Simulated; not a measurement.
Polymorphs of AgW, each relaxed with PBEsol in a plane-wave PAW code:

A: rock salt (Fm-3m)
a = 5.267 Å, b = 5.267 Å, c = 5.267 Å, α = 90.00°, β = 90.00°, γ = 90.00°

```
atom  site  symmetry       x       y       z
----  ----  --------  ------  ------  ------
Ag      4a      m-3m  0.0000  0.0000  0.0000
W       4b      m-3m  0.5000  0.5000  0.5000
```

B: Cmcm
a = 2.6866 Å, b = 10.9059 Å, c = 4.4647 Å, α = 90.00°, β = 90.00°, γ = 90.00°

```json
[
 {"atom": "Ag", "site": "4c", "symmetry": "m2m", "x": "0.0000", "y": "0.3155", "z": "0.2500"},
 {"atom": "W", "site": "4c", "symmetry": "m2m", "x": "0.0000", "y": "0.0589", "z": "0.2500"}
]
```

Put the candidates in order of energy per atom at 0 K, lowest first, for PBEsol.

B (+0 meV/atom), A (+1333 meV/atom)

Typed or built starts, not in the databases checked: A; B. Unstable at this level: A. All cells were relaxed under the symmetry of their starts (and spin orders); stability against distortions was not tested throughout. Rows with no word on spin ran without spin polarisation. Spin–orbit coupling is left out wherever it is not named.

Energies hold the estimated change up to a 700 eV cutoff; steps of a few meV lie near the error of the meshes.

Potentials: the earlier of the program's two PAW sets. The files were generated under PBE; for other functionals the program regenerates the frozen cores, and for LDA and PBEsol the local potential too.
